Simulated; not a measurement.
In$_{2}$Se$_{3}$ in space group P3m1 (No. 156; Pearson symbol hP10) under volume change, plane-wave PAW PBE+D3(BJ), shape and atoms relaxed at each volume.

```json
[
 {"V (Å³/atom)": "24.834", "E − E(relaxed) (meV/atom)": "30.7", "P (GPa)": "4.55", "gap on the k-mesh (eV)": "0.70"},
 {"V (Å³/atom)": "25.653", "E − E(relaxed) (meV/atom)": "12.4", "P (GPa)": "2.67", "gap on the k-mesh (eV)": "0.62"},
 {"V (Å³/atom)": "26.472", "E − E(relaxed) (meV/atom)": "2.8", "P (GPa)": "1.16", "gap on the k-mesh (eV)": "0.55"},
 {"V (Å³/atom)": "27.290", "E − E(relaxed) (meV/atom)": "0.0", "P (GPa)": "0.00", "gap on the k-mesh (eV)": "0.51"},
 {"V (Å³/atom)": "28.109", "E − E(relaxed) (meV/atom)": "2.2", "P (GPa)": "-0.82", "gap on the k-mesh (eV)": "0.48"},
 {"V (Å³/atom)": "28.928", "E − E(relaxed) (meV/atom)": "7.9", "P (GPa)": "-1.34", "gap on the k-mesh (eV)": "0.49"},
 {"V (Å³/atom)": "29.746", "E − E(relaxed) (meV/atom)": "15.4", "P (GPa)": "-1.56", "gap on the k-mesh (eV)": "0.52"}
]
```

**Question.** What does a third-order Birch–Murnaghan fit give for V₀, B₀ and B′?

**Answer.** V₀ = 27.31 Å³/atom, B₀ = 30.6 GPa, B′ = 10.4.

The start of the workflow was typed in or built on a structure type; neither database checked (COD, Materials Project) lists it. COD files the formula under space group No. 160, 166, 169, 170. Whether it is the stable phase at ambient conditions was not checked. The cell was relaxed with PBE+D3(BJ) under the symmetry of its start; whether a distortion lowers the energy is not shown. Spin–orbit coupling is left out wherever it is not named.

Potentials: the later of the program's two PAW sets.
